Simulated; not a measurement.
CsVBr3:
```
CsVBr3
1.0
    7.65928     0.00000     0.00000
   -3.82964     6.63313     0.00000
    0.00000     0.00000     6.32173
Cs V Br
2 2 6
Direct
  0.66667   0.33333   0.25000
  0.33333   0.66667   0.75000
  0.00000   0.00000   0.50000
  0.00000   0.00000   0.00000
  0.15939   0.84061   0.25000
  0.84061   0.15939   0.75000
  0.31878   0.15939   0.75000
  0.68122   0.84061   0.25000
  0.15939   0.31878   0.25000
  0.84061   0.68122   0.75000
```
The run started spin-polarised and ended antiferromagnetic, with the V moments alternating along c.

Relaxed with r²SCAN. Special points in fractions of this cell's reciprocal vectors: Γ (0.000, 0.000, 0.000); M (0.500, 0.000, 0.000); K (0.333, 0.333, 0.000); A (0.000, 0.000, 0.500); L (0.500, 0.000, 0.500); H (0.333, 0.333, 0.500).

List the band energies nearest the valence-band maximum at these points for plane-wave PAW r²SCAN.

In eV from the valence-band maximum; about four levels below and three above (degenerate sets whole), none deeper than 8.9 eV; points with the same levels are listed once.

| k | below | above |
|---|---|---|
| Γ ↑ | -1.96 -0.46 -0.10 -0.10 | 2.56 2.56 3.46 |
| M ↑ | -2.22 -2.22 -0.38 -0.09 0.00 | 2.50 2.64 3.46 |
| K ↑ | -2.21 -0.36 -0.04 -0.04 | 2.58 2.58 3.68 3.68 |
| A ↑ | -2.30 -2.30 -0.14 -0.13 -0.13 | 2.76 2.76 3.18 |
| L ↑ | -2.32 -0.16 -0.06 0.00 | 2.48 2.74 3.40 |
| H ↑ | -2.46 -2.46 -0.10 -0.10 0.00 | 2.58 2.58 3.49 3.49 3.49 |

Space group P6_3/mmc. The first step of the workflow began from a Materials Project structure, measured or hypothetical; the Crystallography Open Database files this formula in space group No. 194, but the cells were not matched. Its standing as an ambient phase is unchecked. The r²SCAN relaxation kept the symmetry of its start, as lowered by the spin order; its stability against distortions is not shown here. Magnetic state: antiferromagnetic, chosen from 5 collinear starts compared on coarse meshes (ties went to the first, and starts can fall back to one state), not a proven ground state. Other orbital occupations within this spin state were not tried. No Hubbard U is applied. Point labels and valley counts follow the cell and symmetry of the run, lower than the named group. Spin–orbit coupling is left out wherever it is not named.

Potentials: the later of the program's two PAW sets.
